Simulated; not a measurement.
A starting guess for RbBr:

```yaml
crystal:
  lattice:
    - [0.00000, 3.43840, 3.43840]
    - [3.43840, 0.00000, 3.43840]
    - [3.43840, 3.43840, 0.00000]
  atoms:
    - { symbol: Rb, position: [0.00000, 0.00000, 0.00000] }
    - { symbol: Br, position: [0.50000, 0.50000, 0.50000] }
```

What pressure does DFT-PBEsol with PAW potentials find here?

-0.2 GPa.

Cell and atoms are relaxed under the start's symmetry. What changes?

The volume shrinks by 1.4 % and the energy changes by 0 meV/atom; space group Fm-3m. Structure at the end of this first relaxation, on a coarse k-mesh:
```yaml
crystal:
  lattice:
    - [0.00000, 3.42193, 3.42193]
    - [3.42193, 0.00000, 3.42193]
    - [3.42193, 3.42193, 0.00000]
  atoms:
    - { symbol: Rb, position: [0.00000, 0.00000, 0.00000] }
    - { symbol: Br, position: [0.50000, 0.50000, 0.50000] }
```

The PBEsol relaxation kept the symmetry of its start.

Potentials: the later of the program's two PAW sets.
